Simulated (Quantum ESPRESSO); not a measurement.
Field gradients of Ba₂HfO₄ from the PAW reconstruction of the field gradient on a scalar-relativistic PBE ground state (a modified build of Quantum ESPRESSO, JTH datasets), 22.5 Ha, k-mesh 8×8×8 through Γ:

```
CELL_PARAMETERS angstrom
     -2.08030     2.08030     6.77790
      2.08030    -2.08030     6.77790
      2.08030     2.08030    -6.77790
ATOMIC_POSITIONS crystal
  Ba 0.35256 0.35256 0.00000
  Ba 0.64744 0.64744 0.00000
  Hf 0.00000 0.00000 0.00000
  O  0.50000 0.00000 0.50000
  O  0.00000 0.50000 0.50000
  O  0.15461 0.15461 0.00000
  O  0.84539 0.84539 0.00000
```
The geometry is a computed Materials Project entry, not a measured one. It is Ba2HfO4 in I4/mmm; whether this form has been observed was not checked. Stability against distortions was not tested. Forces on the atoms reach 0.22 eV/Å at this level. The run has no spin polarisation.

Vzz is the sum of three terms, each taken along its main axis: the smooth valence density, the ions (nucleus and frozen core) with the augmentation charges of all other spheres, and the all-electron minus smooth density in the atom's own sphere. The split hangs on the datasets.  Cores are frozen. Against all-electron runs on small test molecules, this scheme's |Vzz| missed by −2 to +6 % on O. Ba, Hf had no test against all-electron runs. Spin–orbit coupling is left out, a limit on Ba, Hf. Where η passes 0.9 the sign of Vzz means little.

```
site             smooth valence density  ions and other spheres  own sphere  Vzz (a.u.)
---------------  ----------------------  ----------------------  ----------  ----------
Ba (atoms 1, 2)                  -0.044                   0.038  (withheld)  (withheld)
Hf (atom 3)                       0.073                  -0.080  (withheld)  (withheld)
O2 (atoms 6, 7)                  -0.255                   0.218  (withheld)  (withheld)
```

Question: Some entries are withheld; supply them.

Answer: 
- Ba (atoms 1, 2), own sphere: -0.567
- Ba (atoms 1, 2), Vzz (a.u.): -0.573
- Hf (atom 3), own sphere: -0.287
- Hf (atom 3), Vzz (a.u.): -0.294
- O2 (atoms 6, 7), own sphere: -0.155
- O2 (atoms 6, 7), Vzz (a.u.): -0.192
